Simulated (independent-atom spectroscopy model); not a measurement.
**La₃Ag₄Sn₄: microprobe k-ratios**

Material: La₃Ag₄Sn₄, density 7.743 g/cm³ (from a DFT-relaxed cell). Simulated microprobe data: single-scattering Monte Carlo (8000 tracks, Dirac elastic cross sections, Joy-Luo stopping), k-ratios against notional pure-element standards, absorption on the way out, no fluorescence or Coster-Kronig feeding. H to Be give no line.

Beam 15 keV at normal incidence, take-off angle 40°.

```tsv
line	mass share (%)	k-ratio	k / mass fraction	escaping fraction	mean depth (nm)
La Lα	31.5	0.276	0.88	0.85	190
Ag Lα	32.6	0.323	0.99	0.84	210
Sn Lα	35.9	0.334	0.93	0.84	210
```

Run: 0.63 s of CPU time on 1 thread of Intel(R) Xeon(R) Processor @ 2.60GHz (shared host), peak memory 0.87 GiB. The time includes the standards where they had not yet been cached.
